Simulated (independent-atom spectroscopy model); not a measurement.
X-ray reflectivity of IrO₂ / V / SrTiO₃ / GaN

Calculated: specular X-ray reflectivity by Parratt recursion with Névot-Croce roughness and Henke factors; no beam divergence or background; θ is the grazing angle of incidence, not 2θ. Photon energy 8047.8 eV; layers from the top.

```tsv
layer	density (g/cm³)	thickness (nm)	roughness of its top (nm)
IrO₂	10.07	29.1	0.35
V	5.64	1.68	0.56
SrTiO₃	4.42	2.41	0.56
GaN	6.15	substrate	0.23
```

```
θ (°)  log₁₀ R
 0.08    -0.01
 0.11    -0.02
 0.14    -0.02
 0.17    -0.03
  0.2    -0.04
 0.23    -0.05
 0.26    -0.06
 0.29    -0.07
 0.32    -0.08
 0.35    -0.11
 0.38    -0.16
 0.41    -0.32
 0.44    -0.79
 0.47    -0.79
  0.5    -1.33
 0.53    -1.31
 0.56    -1.23
 0.59    -1.70
 0.62    -1.98
 0.65    -1.61
 0.68    -1.73
 0.71    -2.29
 0.74    -2.30
 0.77    -1.99
  0.8    -2.10
 0.83    -2.56
 0.86    -2.66
 0.89    -2.38
 0.92    -2.41
 0.95    -2.71
 0.98    -2.92
 1.01    -2.78
 1.04    -2.74
 1.07    -2.88
  1.1    -3.03
 1.13    -3.07
 1.16    -3.10
 1.19    -3.14
 1.22    -3.14
 1.25    -3.20
```

The reflectivity stays below one half from 0.41° on. Away from its ends the grid shows 5 minima deeper than 0.02 in log₁₀ R, and log₁₀ R is -3.2 at 1.25°.
